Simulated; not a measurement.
This input for AcIrSi (BaPtSb-type structure) was spoiled on purpose:

```yaml
crystal:
  lattice:
    - [4.145027446793, 0.0, 0.0]
    - [-2.072513723396, 3.589699068306, 0.0]
    - [0.0, 0.0, 4.5898264331]
  atoms:
    - { symbol: Ac, position: [0.0, 0.0, 0.0] }
    - { symbol: Ir, position: [0.6666666666667, 0.3333333333333, 0.5] }
    - { symbol: Si, position: [0.3333333333333, 0.6666666666667, 0.5] }
basis:
  ecutwfc: 600
  ecutrho_ratio: 5
kpoints:
  mp_grid: { grid: [8, 8, 8] }
hamiltonian:
  xc: pbesol
scf:
  max_iter: 50
output:
  forces: true
  stress: true
```

Launched as:
```sh
dft run input.yaml --threads 4 --pin off --max-ram 4096MiB --backend cpu --events-out ev --progress --plain --runs-dir out
```

Task: What is wrong with it?

Result: No occupation method. Against the sound input: scf.occupations: {"method": "gaussian", "width": 0.05} → null (the cap on iterations is only a precaution).

What the program printed:

```
Error: YAML parse error: `scf.occupations.method` is required: fixed only where the cell keeps a band gap throughout the run, explicit beside scf.occupations.values (under evaluate: without them), else a smearing such as fermi_dirac (scf.occupations.width is optional; its entry in the input reference gives the default)
```

The input was refused before any iteration. Cost: 0.02 s on 4 threads of Arm Neoverse V1 (shared host), peak memory 0.022 GiB. The run before the change (PBEsol, 600 eV, 8×8×8 mesh) gave:

| run | P (GPa) | gap on the mesh (eV) | cell moment (μB) | largest force component (eV/Å) |
| --- | --- | --- | --- | --- |
| sound | 0.0 | metal | – | 0.000 |

This is a trial structure made by placing the elements on a prototype's sites, so it needn't be the stable form.
